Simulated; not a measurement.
TaW (rock salt, Fm-3m) under volume change, plane-wave PAW PBEsol, scaled uniformly.

```tsv
V (Å³/atom)	E − E(relaxed) (meV/atom)	P (GPa)
17.061	107.2	22.03
17.623	45.1	13.54
18.186	10.7	6.25
18.748	0.0	0.00
19.311	9.7	-5.38
19.873	36.9	-10.01
20.436	79.2	-13.99
```

Problem. What does a third-order Birch–Murnaghan fit give for V₀, B₀ and B′?

Solution. V₀ = 18.75 Å³/atom, B₀ = 193 GPa, B′ = 4.0.

The start of the workflow was typed in or built on a structure type; neither database checked (COD, Materials Project) lists it. Whether it is the stable phase at ambient conditions was not checked. Symmetry was held in the PBEsol relaxation. At this level the phase is mechanically unstable. No spin polarisation was allowed. Its formation energy is positive at this level, so the cell may be metastable or incomplete. Spin–orbit coupling is left out wherever it is not named.

Potentials: the earlier of the program's two PAW sets. The files were generated under PBE; for other functionals the program regenerates the frozen cores, and for LDA and PBEsol the local potential too.
